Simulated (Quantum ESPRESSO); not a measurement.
## Ca(BH$_{4}$)$_{2}$ (changed cell): field gradients at the nuclei

```
CELL_PARAMETERS angstrom
      7.06256     0.00000     0.00000
      0.00000     7.06256     0.00000
      0.00000     0.00000     4.26349
ATOMIC_POSITIONS crystal
  Ca 0.50000 0.00000 0.24722
  Ca 0.00000 0.50000 0.75278
  B  0.19807 0.31392 0.25274
  B  0.31392 0.80193 0.74726
  B  0.80193 0.68608 0.25274
  B  0.68608 0.19807 0.74726
  H  0.37017 0.29874 0.24012
  H  0.29874 0.62983 0.75988
  H  0.62983 0.70126 0.24012
  H  0.70126 0.37017 0.75988
  H  0.13478 0.23937 0.48961
  H  0.23937 0.86522 0.51039
  H  0.86522 0.76063 0.48961
  H  0.76063 0.13478 0.51039
  H  0.17286 0.48635 0.25398
  H  0.48635 0.82714 0.74602
  H  0.82714 0.51365 0.25398
  H  0.51365 0.17286 0.74602
  H  0.12234 0.23852 0.02683
  H  0.23852 0.87766 0.97317
  H  0.87766 0.76148 0.02683
  H  0.76148 0.12234 0.97317
```
The cell was made here from a computed Materials Project entry: strained by -2 % along the unique axis and by +1 % across it, atoms relaxed (PBE without dispersion, pw.x of a modified build of Quantum ESPRESSO, symmetry kept). The parent is Ca(BH4)2 in P-4; whether this form has been observed was not checked. Stability against distortions was not tested.

Principal values are ordered |Vxx| ≤ |Vyy| ≤ |Vzz|, η = (Vxx − Vyy)/Vzz, and C_Q = eQVzz/h is given by its size. Cores are frozen. Against all-electron runs on small test molecules, this scheme's |Vzz| missed by +19 % on B, −3 to +1 % on H. Ca had no test against all-electron runs.

Quadrupole moments taken as inputs (sizes, barn, from the tables of PySCF and pymatgen): ⁴³Ca 0.0408, ¹¹B 0.0406, ²H 0.00286.

**Question.** What do the calculations give at each independent site (field gradients by the PAW reconstruction of the field gradient on a scalar-relativistic PBE ground state (Quantum ESPRESSO, JTH datasets), 30 Ha, k-mesh 3×3×5 through Γ)?

**Answer.** 
| site | site symmetry | Vzz (10²¹ V/m²) | η_Q | ∣C_Q∣ (MHz) |
|---|---|---|---|---|
| Ca (atoms 1, 2) | 2 | 1.64 | 0.09 | 1.62 (⁴³Ca) |
| B (atoms 3, 4, 5, 6) | 1 | 0.29 | 0.19 | 0.28 (¹¹B) |
| H1 (atoms 7, 8, 9, 10) | 1 | 1.86 | 0.11 | 0.13 (²H) |
| H2 (atoms 11, 12, 13, 14) | 1 | 1.73 | 0.15 | 0.12 (²H) |
| H3 (atoms 15, 16, 17, 18) | 1 | 1.65 | 0.15 | 0.11 (²H) |
| H4 (atoms 19, 20, 21, 22) | 1 | 1.73 | 0.15 | 0.12 (²H) |
